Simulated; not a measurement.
The relaxed structure here is a generated cell of SiMo2: the first start was made by placing the elements on the sites of a structure type, and the end was not matched to a known phase here, so it may be hypothetical.

A relaxed structure of SiMo₂. Computed with r2SCAN (plane waves to 500 eV, PAW, scalar-relativistic).

```
CELL_PARAMETERS angstrom
     -1.57940     1.57940     4.33446
      1.57940    -1.57940     4.33446
      1.57940     1.57940    -4.33446
ATOMIC_POSITIONS crystal
  Si 0.00000 0.00000 0.00000
  Mo 0.33296 0.33296 0.00000
  Mo 0.66704 0.66704 0.00000
```

Determine the symmetry and give the standard cell with its independent sites.

Space group I4/mmm (No. 139); a = b = 3.1588 Å, c = 8.6689 Å, α = β = γ = 90.00°

| atom | site | symmetry | x | y | z |
|---|---|---|---|---|---|
| Si | 2a | 4/mmm | 0.0000 | 0.0000 | 0.0000 |
| Mo | 4e | 4mm | 0.0000 | 0.0000 | 0.3330 |

Give the shortest distances between elements (the closest pairs, up to four, under 3.6 Å).

Mo–Mo 2.66 Å; Mo–Si 2.66 Å; Si–Si 3.16 Å.

```yaml
volume_per_atom: 14.42 Å³
band_gap: no gap (metallic)
Density of states at the Fermi level: about 0.58 states/eV/atom (0.05 eV Fermi–Dirac broadening, 21×21×21 k-mesh)
```

No spin polarisation in the result.

The run could not lose the symmetry of its start: the end is stationary, and may be a saddle point rather than a minimum.
